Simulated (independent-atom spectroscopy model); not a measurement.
**Photoelectron survey of Gd₂CdPd₂**

Material: Gd₂CdPd₂, density 9.456 g/cm³ (from a DFT-relaxed cell). Simulated without chemical shifts from Dirac-Slater cross sections, dipole angular factors and TPP-2M paths; analyser transmission is flat. The TPP-2M gap parameter is set to 0, which shortens the paths if the solid is an insulator. At this photon energy non-dipole terms are ignored and TPP-2M is extrapolated. Listed are full shells bound by more than 14 eV, with kinetic energy above 150 eV and area above 1 % of the strongest (a doublet is listed only if both partners pass the cuts on binding and kinetic energy, and then whole if its stronger partner passes 1 %); Auger lines and the 2s levels of N, O and F are left out, and shallow levels are bands in real solids.

Conditions: photon energy 2984.3 eV, 54.7° between source and analyser.

| binding energy (eV) | assignment | relative intensity |
| --- | --- | --- |
| 20.0 | Gd 5p | 5.1 |
| 36.0 | Gd 5s | 1.9 |
| 50.9 | Pd 4p3/2 | 6.1 |
| 55.7 | Pd 4p1/2 | 3.3 |
| 63.9 | Cd 4p | 5.8 |
| 87.1 | Pd 4s | 3.6 |
| 109.8 | Cd 4s | 2.1 |
| 142.6 | Gd 4d | 39.0 |
| 271.0 | Gd 4p3/2 | 22.0 |
| 286.0 | Gd 4p1/2 | 11.3 |
| 335.2 | Pd 3d5/2 | 20.9 |
| 340.5 | Pd 3d3/2 | 14.6 |
| 378.6 | Gd 4s | 9.3 |
| 405.2 | Cd 3d5/2 | 13.3 |
| 411.9 | Cd 3d3/2 | 9.3 |
| 532.3 | Pd 3p3/2 | 34.3 |
| 559.9 | Pd 3p1/2 | 18.0 |
| 618.4 | Cd 3p3/2 | 19.3 |
| 652.6 | Cd 3p1/2 | 10.1 |
| 671.6 | Pd 3s | 15.7 |
| 772.0 | Cd 3s | 8.4 |
| 1189.6 | Gd 3d5/2 | 100.0 |
| 1221.9 | Gd 3d3/2 | 70.2 |
| 1544.0 | Gd 3p3/2 | 59.9 |
| 1688.0 | Gd 3p1/2 | 27.2 |
| 1881.0 | Gd 3s | 17.1 |

Problem. How do the shares of the listed intensity compare with the atomic fractions?

Solution. Gd: 66.3 % of the intensity, 40.0 % of the atoms; Pd: 21.3 % of the intensity, 40.0 % of the atoms; Cd: 12.5 % of the intensity, 20.0 % of the atoms. Subshell cross sections and mean free paths differ from peak to peak.
